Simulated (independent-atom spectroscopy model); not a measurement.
NaIn₁₀CuS₁₆: neutron scattering length density

Material: NaIn₁₀CuS₁₆, density 4.383 g/cm³ (from a DFT-relaxed cell). Calculated from tabulated bound coherent scattering lengths (real part) and cross sections, with absorption scaled as 1/v; nuclear scattering only. The compound holds a resonant absorber, so the scattering length and the 1/v rule are uncertain.

Wavelength 2.5 Å.

* Scattering length density: 1.47 × 10⁻⁶ Å⁻²
* Critical q: 0.00861 Å⁻¹
* Absorption coefficient: 4.10 cm⁻¹
* Incoherent coefficient: 0.0116 cm⁻¹
* N × coherent cross section (no crystal structure): 0.0698 cm⁻¹
* 1/e length, absorption and incoherent: 2.43 mm
* X-ray scattering length density at Cu Kα (rₑNΣf₁, Henke): 33.7 × 10⁻⁶ Å⁻²
